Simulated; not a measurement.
Tb:
```
CELL_PARAMETERS angstrom
      3.33615     0.00000     0.00000
     -1.66807     2.88919     0.00000
      0.00000     0.00000    16.30112
ATOMIC_POSITIONS crystal
  Tb 0.66667 0.33333 0.91681
  Tb 0.33333 0.66667 0.08319
  Tb 0.33333 0.66667 0.41681
  Tb 0.66667 0.33333 0.58319
  Tb 0.00000 0.00000 0.25000
  Tb 0.00000 0.00000 0.75000
```
The run started spin-polarised and ended ferromagnetic.

Relaxed with LDA. Special points in fractions of this cell's reciprocal vectors: Γ (0.000, 0.000, 0.000); M (0.500, 0.000, 0.000); K (0.333, 0.333, 0.000); A (0.000, 0.000, 0.500); L (0.500, 0.000, 0.500); H (0.333, 0.333, 0.500).

### Question
List the band energies nearest the Fermi level at these points for LDA in a plane-wave PAW code.

### Answer
In eV from the Fermi level; about four levels below and three above (degenerate sets whole), none deeper than 8.9 eV; points with the same levels are listed once.

| k | below | above |
|---|---|---|
| Γ ↑ | -3.90 -2.72 -2.71 -2.49 | 1.14 1.15 1.23 |
| M ↑ | -1.60 -1.22 -1.12 -0.70 | 0.30 0.38 0.99 |
| K ↑ | -0.39 -0.22 -0.17 -0.17 | 0.96 1.11 1.11 |
| A ↑ | -3.35 -3.35 -2.51 -2.51 | 0.94 0.94 1.70 1.70 1.70 1.70 1.70 1.70 |
| L ↑ | -1.17 -1.17 -0.37 -0.37 | 1.07 1.07 1.52 1.52 |
| H ↑ | -0.26 -0.26 -0.18 -0.18 | 1.11 1.11 1.15 1.15 |
| Γ ↓ | -0.15 -0.15 -0.09 -0.04 | 0.00 0.03 0.03 |
| M ↓ | -0.21 -0.16 -0.13 -0.01 | 0.01 0.09 0.11 |
| K ↓ | -0.38 -0.38 -0.38 -0.38 -0.28 | 0.03 0.05 0.05 |
| A ↓ | -0.18 -0.18 -0.06 -0.06 | 0.01 0.01 0.05 0.05 0.05 0.05 |
| L ↓ | -0.34 -0.34 -0.14 -0.14 | 0.00 0.00 0.10 0.10 |
| H ↓ | -0.08 -0.08 -0.02 -0.02 | 0.07 0.07 0.07 0.07 |

Space group P6_3/mmc. The workflow started from a Materials Project entry (that database holds measured and hypothetical structures alike). Its sites differ from those of the usual phase in this space group: another stacking or structure type. Symmetry was held in the LDA relaxation; whether a distortion lowers the energy is not shown. Magnetic state: ferromagnetic, chosen from 4 collinear starts compared on coarse meshes (ties went to the first, and starts can fall back to one state), not a proven ground state. The 4f shell is in the valence, and the state reached may lie above the lowest one. No Hubbard U is applied. Scalar-relativistic: spin–orbit coupling is off unless named, which matters more the heavier the elements.

Potentials: the later of the program's two PAW sets.
